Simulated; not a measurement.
# SeS, a known structure type with other elements, at an estimated volume

```yaml
crystal:
  lattice:
    - [0.00000, 2.95362, 2.95362]
    - [2.95362, 0.00000, 2.95362]
    - [2.95362, 2.95362, 0.00000]
  atoms:
    - { symbol: Se, position: [0.00000, 0.00000, 0.00000] }
    - { symbol: S, position: [0.25000, 0.25000, 0.25000] }
```

Level: r2SCAN, no spin polarisation; 500 eV; 10×10×10 Γ-centred mesh; fermi-dirac occupations (width 0.1 eV); the program, fixed geometry.

Q: Is the cell too large or too small?

A: The pressure is 3.1 GPa (compression positive), so with the atoms held at these fractions the cell would first expand.

Q: Is there a gap?

A: It is a metal, with about 1.8 states/eV a cell as the mean within 0.25 eV of the Fermi level, mostly Se p (52 %) and S p (40 %).

Q: Are the atoms at rest?

A: The forces vanish by the symmetry of the sites.

Q: What do density and ELF say about some of the short contacts?

A: Se–S at 2.56 Å: least valence density 0.42 e/Å³ and ELF 0.45 there. Both are smooth PAW fields, read partly inside the augmentation spheres.

Origin: a known structure type with other elements, at an estimated volume, so it need not be a known compound. Caveats: many states at the Fermi level without spin polarisation, so a magnetic state may lie lower.

Cost: the run behind this (2 atoms in its input) took 25 s of wall time on one thread (processor not recorded). The program was a development build.
